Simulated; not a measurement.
How TiRe stores the work of compression

Level of theory: DFT r2SCAN, scalar-relativistic, plane waves, PAW. (500 eV cutoff, 14×14×14 k-mesh, Gaussian smearing of 0.10 eV, no spin polarisation)

The relaxed crystal:

```xyz
2
Lattice="3.1035 0.0000 0.0000 0.0000 3.1035 0.0000 0.0000 0.0000 3.1035" Properties=species:S:1:pos:R:3 pbc="T T T"
Ti    1.5517    1.5517    1.5517
Re    0.0000    0.0000    0.0000
```

Cell and atoms were relaxed at each target pressure within the start's symmetry (Pm-3m), at zero temperature; other phases can be more stable under pressure. H = E + PV with P the target; E is the free energy at the smearing used, whose derivative the pressure is, per atom and counted from zero pressure.

Spin–orbit coupling is left out, which can shift energies with elements as heavy as these.

```csv
P (GPa),V (Å³/atom),E − E0 (meV),H − H0 (meV)
0,14.946,0.0,0.0
2,14.827,0.7,185.8
5,14.647,4.6,461.7
10,14.381,17.0,914.6
20,13.908,60.9,1797.1
40,13.144,202.0,3483.5
```

Q: Thermodynamics gives dH/dP = V along a relaxed path. Integrate V over P by the trapezoid rule and compare with the computed enthalpies.

A: With 1 eV/Å³ = 160.22 GPa, each step adds the mean volume times ΔP / 160.22:
```
P (GPa)  ∫V dP (meV) H − H0 (meV) difference (meV)
      2        185.8         185.8               0.0
      5        461.8         461.7               0.0
     10        914.7         914.6               0.1
     20       1797.6        1797.1               0.5
     40       3486.0        3483.5               2.5
```

V(P) curves upward, so the trapezoid rule runs high; integrating a smooth curve through the same points (P as a polynomial of degree 4 in ln V) puts that excess at about 2.5 meV at 40 GPa, against the 2.5 meV found.

Q: At 40 GPa, how much of the enthalpy change is stored energy and how much is the PV term?

A: E rises by 202 meV/atom and PV is 40 × 13.144 / 160.22 = 3282 meV/atom, so PV makes 94 % of ΔH. So between rival structures at high pressure a small difference in volume can outweigh the difference in energy: 1 % of this volume is worth 32.8 meV/atom at this pressure.

Q: What bulk modulus do the lowest pressures give?

A: From the pressures that the runs reached, -2.06 GPa (15.076 Å³) and 1.95 GPa (14.827 Å³), B = −ΔP/Δln V = 4.01 / 0.0167 = 240 GPa, a mean over that range.

Timing: 7 of the runs behind this (inputs of 2 atoms) took 13 to 29 s of wall time each (median 25 s), on one thread of AMD EPYC 9R14 (Zen 4) or Arm Neoverse V2. Among them: r2SCAN cell relaxation, 21 s. Launch command: `dft run input.yaml --threads 1 --pin off --max-ram 2560MiB --backend cpu --events-out ev --progress --plain --runs-dir out`. The hosts were shared, so the times are rough. The program was a development build.
